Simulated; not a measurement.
Q: Monolayer Zr₂CF₂ (M2XT2 MXene (fcc sites)-type, P-3m1 in the vacuum cell, 5 atoms) is relaxed with PBE in a plane-wave PAW code. What in-plane lattice and thickness result?

A: a = 3.303 Å; 5.13 Å between the outermost nuclei.

Electronic character: metallic. Work function: 3.96 eV. Gap with spin–orbit coupling: none. Highest zone-centre frequency: 630 cm⁻¹. Dynamical stability at Γ: no clearly imaginary mode.

The layer was typed in or built on a layer type; whether it exists free-standing was not checked. The cell was relaxed with PBE under the symmetry of its start. The run is not spin-polarised. As this level gives no gap, phonon frequencies hold no LO–TO term and depend on the k-mesh and smearing (Fermi–Dirac, 0.1 eV here). Scalar-relativistic: spin–orbit coupling is off unless named, which matters more the heavier the elements.

Potentials: the later of the program's two PAW sets.
